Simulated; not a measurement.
A run. Input:

Input:
```yaml
crystal:
  lattice:
    - [0.0, 5.4246974036, 5.4246974036]
    - [5.4246974036, 0.0, 5.4246974036]
    - [5.4246974036, 5.4246974036, 0.0]
  atoms:
    - { symbol: Cd, position: [0.5, 0.5, 0.5] }
    - { symbol: Cd, position: [0.75, 0.75, 0.75] }
    - { symbol: In, position: [0.125, 0.125, 0.125] }
    - { symbol: In, position: [0.625, 0.125, 0.125] }
    - { symbol: In, position: [0.125, 0.125, 0.625] }
    - { symbol: In, position: [0.125, 0.625, 0.125] }
    - { symbol: S, position: [0.8842747787, 0.8842747787, 0.8842747787] }
    - { symbol: S, position: [0.9028243362, 0.3657252213, 0.3657252213] }
    - { symbol: S, position: [0.8842747787, 0.8842747787, 0.3471756638] }
    - { symbol: S, position: [0.3657252213, 0.9028243362, 0.3657252213] }
    - { symbol: S, position: [0.3471756638, 0.8842747787, 0.8842747787] }
    - { symbol: S, position: [0.3657252213, 0.3657252213, 0.3657252213] }
    - { symbol: S, position: [0.8842747787, 0.3471756638, 0.8842747787] }
    - { symbol: S, position: [0.3657252213, 0.3657252213, 0.9028243362] }
kpoints:
  mp_grid: { grid: [5, 5, 5] }
hamiltonian:
  xc: pbesol
  pseudopotentials: { kind: paw }
scf:
  occupations: { method: fixed }
elastic: { mode: relaxed_ion, stencil: two_point, amplitude: 0.005, f_tol: 0.0005 }
```

Output (shortened):

```
Pseudopotential: Cd, paw, valence charge 20
Pseudopotential: In, paw, valence charge 13
Pseudopotential: S, paw, valence charge 6
Functional definition: PBEsol
Crystal: 14 atoms, lattice volume = 319.269 Å³
Basis set: ecut = 420 eV, 6231 PW (Γ), exchange–correlation on 108×108×108 points (8 copies of the dense FFT grid, shifted against one another)
Bands: 84, of which v1, the nominal top of the filled ones, is band 70 counted from 1 (69 counted from 0)
Symmetry: 48 space group operations
Space group: Fd-3m (ITA 227), of the structure as read, at distance tolerance 6.8e-5 Å
k-points: 10 of 125
SCF 1 converged in 12 iterations: F = -45557.794755 eV  dr2 = 9.28e-14
relax step   1: F+E_penalty+E_count = -45557.79475460 eV  Δ(F+E_penalty+E_count) = +0.000e0 eV  max|allowed force component| = 8.408e-4 eV/Å  Δτ_max = 0.0000 Å  (12 SCF iters, accepted)
Crystal: 14 atoms, lattice volume = 319.269 Å³
SCF 2 converged in 9 iterations: F = -45557.794755 eV  dr2 = 5.25e-14
relax step   2: F+E_penalty+E_count = -45557.79475497 eV  Δ(F+E_penalty+E_count) = -3.689e-7 eV  max|allowed force component| = 5.123e-4 eV/Å  Δτ_max = 0.0002 Å  (9 SCF iters, accepted)
Crystal: 14 atoms, lattice volume = 319.269 Å³
SCF 3 converged in 7 iterations: F = -45557.794755 eV  dr2 = 9.57e-15
relax step   3: F+E_penalty+E_count = -45557.79475518 eV  Δ(F+E_penalty+E_count) = -2.178e-7 eV  max|allowed force component| = 2.346e-8 eV/Å  Δτ_max = 0.0001 Å  (7 SCF iters, accepted)
Crystal: 14 atoms, lattice volume = 319.269 Å³
SCF 4 converged in 10 iterations: F = -45557.794755 eV  dr2 = 4.74e-16
Crystal: 14 atoms, lattice volume = 317.673 Å³
Basis set: ecut = 420 eV, 6215 PW (Γ), exchange–correlation on 108×108×108 points (8 copies of the dense FFT grid, shifted against one another)
Symmetry: 16 space group operations
k-points: 18 of 125
SCF 5 converged in 12 iterations: F = -45557.791849 eV  dr2 = 6.85e-14
relax step   1: F+E_penalty+E_count = -45557.79184872 eV  Δ(F+E_penalty+E_count) = +0.000e0 eV  max|allowed force component| = 3.189e-2 eV/Å  Δτ_max = 0.0000 Å  (12 SCF iters, accepted)
Crystal: 14 atoms, lattice volume = 317.673 Å³
SCF 6 converged in 10 iterations: F = -45557.792499 eV  dr2 = 9.44e-15
relax step   2: F+E_penalty+E_count = -45557.79249918 eV  Δ(F+E_penalty+E_count) = -6.505e-4 eV  max|allowed force component| = 7.563e-3 eV/Å  Δτ_max = 0.0041 Å  (10 SCF iters, accepted)
Crystal: 14 atoms, lattice volume = 317.673 Å³
SCF 7 converged in 9 iterations: F = -45557.792590 eV  dr2 = 6.10e-14
relax step   3: F+E_penalty+E_count = -45557.79258979 eV  Δ(F+E_penalty+E_count) = -9.061e-5 eV  max|allowed force component| = 6.586e-5 eV/Å  Δτ_max = 0.0023 Å  (9 SCF iters, accepted)
Crystal: 14 atoms, lattice volume = 317.673 Å³
SCF 8 converged in 4 iterations: F = -45557.792590 eV  dr2 = 9.53e-14
Crystal: 14 atoms, lattice volume = 320.865 Å³
SCF 9 converged in 12 iterations: F = -45557.791835 eV  dr2 = 4.75e-14
relax step   1: F+E_penalty+E_count = -45557.79183477 eV  Δ(F+E_penalty+E_count) = +0.000e0 eV  max|allowed force component| = 2.928e-2 eV/Å  Δτ_max = 0.0000 Å  (12 SCF iters, accepted)
Crystal: 14 atoms, lattice volume = 320.865 Å³
SCF 10 converged in 10 iterations: F = -45557.792492 eV  dr2 = 1.54e-14
relax step   2: F+E_penalty+E_count = -45557.79249227 eV  Δ(F+E_penalty+E_count) = -6.575e-4 eV  max|allowed force component| = 1.381e-3 eV/Å  Δτ_max = 0.0059 Å  (10 SCF iters, accepted)
Crystal: 14 atoms, lattice volume = 320.865 Å³
SCF 11 converged in 7 iterations: F = -45557.792493 eV  dr2 = 8.12e-14
relax step   3: F+E_penalty+E_count = -45557.79249338 eV  Δ(F+E_penalty+E_count) = -1.102e-6 eV  max|allowed force component| = 7.017e-6 eV/Å  Δτ_max = 0.0002 Å  (7 SCF iters, accepted)
Crystal: 14 atoms, lattice volume = 320.865 Å³
SCF 12 converged in 4 iterations: F = -45557.792493 eV  dr2 = 4.72e-14
Crystal: 14 atoms, lattice volume = 319.267 Å³
Basis set: ecut = 420 eV, 6223 PW (Γ), exchange–correlation on 108×108×108 points (8 copies of the dense FFT grid, shifted against one another)
Symmetry: 8 space group operations
k-points: 27 of 125
SCF 13 converged in 12 iterations: F = -45557.793684 eV  dr2 = 9.85e-14
relax step   1: F+E_penalty+E_count = -45557.79368385 eV  Δ(F+E_penalty+E_count) = +0.000e0 eV  max|allowed force component| = 2.844e-2 eV/Å  Δτ_max = 0.0000 Å  (12 SCF iters, accepted)
Crystal: 14 atoms, lattice volume = 319.267 Å³
SCF 14 converged in 10 iterations: F = -45557.793785 eV  dr2 = 7.81e-14
relax step   2: F+E_penalty+E_count = -45557.79378531 eV  Δ(F+E_penalty+E_count) = -1.015e-4 eV  max|allowed force component| = 1.650e-2 eV/Å  Δτ_max = 0.0029 Å  (10 SCF iters, accepted)
Crystal: 14 atoms, lattice volume = 319.267 Å³
SCF 15 converged in 10 iterations: F = -45557.793833 eV  dr2 = 2.45e-14
relax step   3: F+E_penalty+E_count = -45557.79383322 eV  Δ(F+E_penalty+E_count) = -4.791e-5 eV  max|allowed force component| = 2.284e-3 eV/Å  Δτ_max = 0.0029 Å  (10 SCF iters, accepted)
Crystal: 14 atoms, lattice volume = 319.267 Å³
SCF 16 converged in 8 iterations: F = -45557.793837 eV  dr2 = 6.40e-14
relax step   4: F+E_penalty+E_count = -45557.79383659 eV  Δ(F+E_penalty+E_count) = -3.372e-6 eV  max|allowed force component| = 6.296e-4 eV/Å  Δτ_max = 0.0002 Å  (8 SCF iters, accepted)
Crystal: 14 atoms, lattice volume = 319.267 Å³
SCF 17 converged in 8 iterations: F = -45557.793837 eV  dr2 = 5.33e-14
relax step   5: F+E_penalty+E_count = -45557.79383695 eV  Δ(F+E_penalty+E_count) = -3.549e-7 eV  max|allowed force component| = 1.879e-5 eV/Å  Δτ_max = 0.0001 Å  (8 SCF iters, accepted)
Crystal: 14 atoms, lattice volume = 319.267 Å³
SCF 18 converged in 5 iterations: F = -45557.793837 eV  dr2 = 2.95e-15
Crystal: 14 atoms, lattice volume = 319.267 Å³
SCF 19 converged in 12 iterations: F = -45557.793684 eV  dr2 = 9.55e-14
relax step   1: F+E_penalty+E_count = -45557.79368385 eV  Δ(F+E_penalty+E_count) = +0.000e0 eV  max|allowed force component| = 2.844e-2 eV/Å  Δτ_max = 0.0000 Å  (12 SCF iters, accepted)
Crystal: 14 atoms, lattice volume = 319.267 Å³
SCF 20 converged in 11 iterations: F = -45557.793837 eV  dr2 = 1.02e-14
relax step   2: F+E_penalty+E_count = -45557.79383667 eV  Δ(F+E_penalty+E_count) = -1.528e-4 eV  max|allowed force component| = 1.007e-3 eV/Å  Δτ_max = 0.0056 Å  (11 SCF iters, accepted)
Crystal: 14 atoms, lattice volume = 319.267 Å³
SCF 21 converged in 8 iterations: F = -45557.793837 eV  dr2 = 4.86e-14
relax step   3: F+E_penalty+E_count = -45557.79383689 eV  Δ(F+E_penalty+E_count) = -2.191e-7 eV  max|allowed force component| = 2.975e-4 eV/Å  Δτ_max = 0.0002 Å  (8 SCF iters, accepted)
Crystal: 14 atoms, lattice volume = 319.267 Å³
SCF 22 converged in 5 iterations: F = -45557.793837 eV  dr2 = 4.70e-15
SCF converged after 10 iterations
Stability not checked: this state was not tested for a lower state beside it, because too few of the mixer's solves of this state at the end of the SCF gave a …
Free energy (F): -45557.794755 eV
Harris-Foulkes:  -45557.794755 eV  (|F-HF|=7.28e-12)
Internal energy: -45557.794755 eV  (E = F + TS)
E sigma→0 (E₀):  -45557.794755 eV
Fermi energy:    6.743755 eV
--- Per-component energies (eV) ---
  E_band       = -1186.218417
  E_kinetic    = 2840.276592
  E_local      = -13975.272491  (includes V_loc(G=0)·N_el)
  E_nonlocal   = 1784.816989
  E_hartree    = 6025.463806
  E_xc         = -1969.377534
  E_vxc        = -1535.773989  (∫ρ·V_xc dr)
  E_paw        = -29051.328046  (= ΣΔE_a)
  E_vpaw       = -2351.193265  (= ΣTr[D̂ρ^β])
  E_aug_tail   = 0.000138  (compensation charges beyond the density's cutoff)
  E_ewald      = -11214.497332
  E_core_change = 2.123124  (= ΣΔE_core)
  E_smearing   =  0.000000  (= −TS)
  E_closure    =  0.000000  (closes the sum)
  Σ components = -45557.794755   (vs F -45557.794755, Δ=0.00e0)
--- Forces (eV/Å), atoms counted from 1 ---
  atom   1  Cd     0.00000000     0.00000000     0.00000000
  atom   2  Cd     0.00000000     0.00000000     0.00000000
  atom   3  In     0.00000000     0.00000000     0.00000000
  atom   4  In     0.00000000     0.00000000     0.00000000
  atom   5  In     0.00000000     0.00000000     0.00000000
  atom   6  In     0.00000000     0.00000000     0.00000000
  atom   7  S     -0.00000002    -0.00000002    -0.00000002
  atom   8  S      0.00000002    -0.00000002    -0.00000002
  atom   9  S      0.00000002     0.00000002    -0.00000002
  atom  10  S     -0.00000002     0.00000002    -0.00000002
  atom  11  S     -0.00000002     0.00000002     0.00000002
  atom  12  S      0.00000002     0.00000002     0.00000002
  atom  13  S      0.00000002    -0.00000002     0.00000002
  atom  14  S     -0.00000002    -0.00000002     0.00000002
  max |Σ_I F_I| component: 2.89e-17 eV/Å
--- Stress (GPa, compression-positive) ---
       -0.007055       0.000000       0.000000
        0.000000      -0.007055       0.000000
        0.000000       0.000000      -0.007055
  P = ⅓ Tr σ = -0.0071 GPa (-0.071 kbar)
--- Band table (eV; the first three rows and the last of 10) ---
  k-point 0: bands = ["-94.4844", "-94.4844", "-55.5853", "-55.5853", "-55.5853", "-55.5853", "-55.5853", "-55.5853", "-7.2285", "-7.2285", "-7.2285", "-6.8223", "-6.7704", "-6.7704", "-6.7041", "-6.7041", "-6.7041", "-6.6338", "-6.6338", "-6.6338", …
  k-point 1: bands = ["-94.4844", "-94.4844", "-55.5853", "-55.5853", "-55.5853", "-55.5853", "-55.5853", "-55.5853", "-7.2267", "-7.1938", "-7.1938", "-6.8015", "-6.7967", "-6.7967", "-6.7295", "-6.7295", "-6.7042", "-6.6347", "-6.6298", "-6.6298", …
  k-point 2: bands = ["-94.4844", "-94.4844", "-55.5853", "-55.5853", "-55.5853", "-55.5853", "-55.5853", "-55.5853", "-7.2242", "-7.1057", "-7.1057", "-6.9068", "-6.9068", "-6.7601", "-6.7375", "-6.7375", "-6.7044", "-6.6403", "-6.6253", "-6.6253", …
  k-point 9: bands = ["-94.4844", "-94.4844", "-55.5853", "-55.5853", "-55.5853", "-55.5853", "-55.5853", "-55.5853", "-7.1546", "-7.1111", "-7.0282", "-6.9987", "-6.8931", "-6.8465", "-6.7278", "-6.7193", "-6.7127", "-6.6667", "-6.6277", "-6.6245", …
--- Elastic constants: 2 strain directions × 2 members + reference (group order 48) ---
  dense FFT box of the reference and of every strained cell: 54×54×54
  strains applied: 11, 23; error gains: componentwise 1.00 (the most a stress slope's error grows in a printed constant), spectral 1.73 (1 for all six strains …
  reference relaxed by the batch: 3 steps …
  largest displacement 1.0e-4 Å; the constants are those of the deck's cell at these positions:
  atoms:
    - { symbol: Cd, position: [0.5, 0.5, 0.5] }
    - { symbol: Cd, position: [0.75, 0.75, 0.75] }
    - { symbol: In, position: [0.125, 0.125, 0.125] }
    - { symbol: In, position: [0.625, 0.125, 0.125] }
    - { symbol: In, position: [0.125, 0.125, 0.625] }
    - { symbol: In, position: [0.125, 0.625, 0.125] }
    - { symbol: S, position: [0.8842694186656017, 0.8842694186656017, 0.8842694186656017] }
    - { symbol: S, position: [0.9028082559968051, 0.3657305813343983, 0.3657305813343983] }
    - { symbol: S, position: [0.8842694186656017, 0.8842694186656017, 0.34719174400319464] }
    - { symbol: S, position: [0.3657305813343983, 0.9028082559968051, 0.3657305813343983] }
    - { symbol: S, position: [0.34719174400319464, 0.8842694186656017, 0.8842694186656018] }
    - { symbol: S, position: [0.3657305813343983, 0.3657305813343983, 0.3657305813343983] }
    - { symbol: S, position: [0.8842694186656017, 0.34719174400319464, 0.8842694186656018] }
    - { symbol: S, position: [0.3657305813343983, 0.3657305813343983, 0.9028082559968051] }
  C = ∂σ_k/∂η_j (tension-positive GPa; Voigt order 11 22 33 23 13 12):
        88.447     64.467     64.467      0.000      0.000      0.000
        64.467     88.447     64.467      0.000      0.000      0.000
        64.467     64.467     88.447      0.000      0.000      0.000
         0.000      0.000      0.000     36.335      0.000      0.000
         0.000      0.000      0.000      0.000     36.335      0.000
         0.000      0.000      0.000      0.000      0.000     36.335
  reference stress σ⁰ (GPa):      0.007      0.007      0.007      0.000      0.000      0.000
  moduli (Voigt/Reuss/Hill, GPa): K = 72.46/72.46/72.46   G = 26.60/20.05/23.32   E = 63.19   ν = 0.355
  mechanically stable: yes (min eigenvalue of sym C = 23.98 GPa)
  strain η (Voigt 11):  stress-route row diagonal C_11 = 88.45 GPa, energy-path curvature d²(F+E_count+ΔE)/dδ²/Ω₀ = 88.45 GPa
         δ    σ_11 (GPa)             F (eV)   n_scf  n_hpsi   n_pw
    -5.000e-3      -0.4385      -45557.7925898       4   15573   6220   relax 3 steps, max|allowed force component| 6.59e-5 eV/Å
     5.000e-3       0.4459      -45557.7924934       4   15648   6290   relax 3 steps, max|allowed force component| 7.02e-6 eV/Å
  strain η (Voigt 23):  stress-route row diagonal C_44 = 36.34 GPa, energy-path curvature d²(F+E_count+ΔE)/dδ²/Ω₀ = 36.33 GPa
         δ    σ_23 (GPa)             F (eV)   n_scf  n_hpsi   n_pw
    -5.000e-3      -0.1817      -45557.7938369       5   24745   6257   relax 5 steps, max|allowed force component| 1.88e-5 eV/Å
     5.000e-3       0.1817      -45557.7938369       5   24998   6257   relax 3 steps, max|allowed force component| 2.97e-4 eV/Å
```

Cost: about 12 core-minutes (a rough figure) on shared cores.

The cell was relaxed with PBEsol under the symmetry of its start. Scalar-relativistic: spin–orbit coupling is off unless named, which matters more the heavier the elements.

Potentials: the later of the program's two PAW sets.

The program is a plane-wave DFT code.
